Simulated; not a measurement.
An elastic tensor (GPa, Voigt order, standard axes) from PBEsol in a plane-wave PAW code:

```
  434    162    114  -27.3    0.0    0.0
  162    434    114   27.3    0.0    0.0
  114    114    636    0.0    0.0    0.0
-27.3   27.3    0.0    118    0.0    0.0
  0.0    0.0    0.0    0.0    118  -27.3
  0.0    0.0    0.0    0.0  -27.3    136
```

Q: Pick the material that matches.
A. AlBN2, P3m1 (B on 1b, N on 1b, Al on 1c, N on 1c)
B. BeCdS2, P3m1 (Cd on 1b, S on 1b, Be on 1c, S on 1c)
C. SiO2, P3_121 (Si on 3a, O on 6c)
D. Bi, A7 (α-As type)

A: A, AlBN2, P3m1 (B on 1b, N on 1b, Al on 1c, N on 1c)

The start of the workflow was typed in or built on a structure type; neither database checked (COD, Materials Project) lists it. Its standing as an ambient phase is unchecked. The PBEsol relaxation kept the symmetry of its start; its stability against distortions is not shown here.

Potentials: the earlier of the program's two PAW sets. The files were generated under PBE; for other functionals the program regenerates the frozen cores, and for LDA and PBEsol the local potential too.
